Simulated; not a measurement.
# MoSi2-type ThBr2

Method: PBEsol, scalar-relativistic; no spin polarisation; PAW, 420 eV, Γ-centred 12×12×12 mesh, 0.05 eV Gaussian smearing. The datasets are the program's generated set soft_2.

```
Th Br
1.0
    -1.80206    1.80206    6.25825
     1.80206   -1.80206    6.25825
     1.80206    1.80206   -6.25825
Th Br
1 2
Cartesian
  0.0000 0.0000 0.0000
  0.0000 0.0000 4.5407
  0.0000 0.0000 7.9758
```

The cell came from substitution into a structure type; whether the compound takes it is for experiment to say.

Path: Γ–X–P–N–Γ–M–S | S0–Γ | X–R | G–M, with Γ = (0.000, 0.000, 0.000), X = (0.000, 0.000, 0.500), P = (0.250, 0.250, 0.250), N = (0.000, 0.500, 0.000), M = (0.500, 0.500, -0.500), S = (0.271, 0.729, -0.271), S0 = (-0.271, 0.271, 0.271), R = (-0.041, 0.041, 0.500), G = (0.500, 0.500, -0.041) in reciprocal vectors of the calculation's cell.

Is it a metal or an insulator, and if it has a gap, where are the band edges on this path?

A metal: bands cross the Fermi level.

Levels between -3 and 4 eV from the Fermi level at the path's named points:
```tsv
point	below E_F (eV)	above E_F (eV)
Γ	-2.48	0.06 0.39 0.70 1.07 1.07 1.28 1.30 2.10 2.10 3.78 3.98
X	-0.12	0.94 0.94 1.46 1.65 1.65 1.86 1.89 2.20 3.08 3.54
P		0.05 0.94 0.94 1.40 1.65 1.65 1.86 1.93 2.51 2.72 2.72
N	-1.34	0.53 0.78 0.88 1.12 1.42 1.68 1.85 1.91 2.11 2.65 3.68
M	-2.51 -0.46	0.12 1.02 1.02 1.28 1.49 2.06 2.06 2.50 3.80 3.94
S and S0	-1.44	0.60 0.63 0.77 1.28 1.39 1.69 1.80 1.99 2.10 2.63 3.55
R and G	-0.02	0.92 0.93 1.39 1.63 1.65 1.84 1.84 2.35 3.08 3.55
```

A formal count (Th⁴⁺, Br⁻) leaves 2 electrons a formula unit beyond the anions' closed shells. They go into the bands above the anion p states, which fits the metal found.

Spin–orbit coupling, which matters for such heavy elements, is left out. The structure is layered, and this functional has no dispersion term, so the layers' spacing is poorly fixed, often too long, and so is what hangs on it. Compounds of this kind are often insulators, so the metal found may come from the functional, which lacks a U or exact exchange, or from the structure.

Time and hardware: a run of the PBEsol single point behind this (3 atoms in its input) needed 18 s of wall time on 4 threads of Intel Xeon Platinum 8259CL (Skylake/Cascade Lake), with a peak memory of 0.96 GiB. The command was `dft run input.yaml --threads 4 --pin off --max-ram 4096MiB --backend cpu --events-out ev --progress --plain --runs-dir out`. The host was shared, and the program was a development build.
